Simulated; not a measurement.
The relaxed structure here is a generated cell of WC: the first start was made by placing the elements on the sites of a structure type, and the end was not matched to a known phase here, so it may be hypothetical. Known forms of WC include space group No. 187.

The end point of a relaxation of WC. Space group P6₃/mmc (No. 194), NiAs type. The numbers are results of PBE (plane waves to 420 eV, PAW, scalar-relativistic), not measurements.

```cif
data_C2W2
_chemical_formula_sum 'W2 C2'
_space_group_name_H-M_alt 'P63/mmc'
_space_group_IT_number 194
_space_group_name_Hall '-P 6c 2c'
_cell_length_a 2.91778
_cell_length_b 2.91778
_cell_length_c 5.75210
_cell_angle_alpha 90.000
_cell_angle_beta 90.000
_cell_angle_gamma 120.000
loop_
_atom_site_label
_atom_site_type_symbol
_atom_site_symmetry_multiplicity
_atom_site_Wyckoff_symbol
_atom_site_fract_x
_atom_site_fract_y
_atom_site_fract_z
_atom_site_occupancy
W1 W 2 a 0.00000 0.00000 0.00000 1
C1 C 2 c 0.33333 0.66667 0.25000 1
```

| Quantity | Value |
|---|---|
| Volume per atom | 10.60 Å³ |
| Band gap | zero (metallic) |
| Density of states at the Fermi level | about 0.32 states/eV/atom (0.05 eV Fermi–Dirac broadening, 18×18×8 k-mesh) |
| Shortest distances | C–W 2.21 Å; W–W 2.88 Å; C–C 2.92 Å |
| k-mesh | 18×18×8 |

No spin polarisation in the result.

The run could not lose the symmetry of its start; a randomly shaken copy of 8 atoms returns to this structure.

All atoms sit on sites fixed by symmetry, so only the cell could relax.
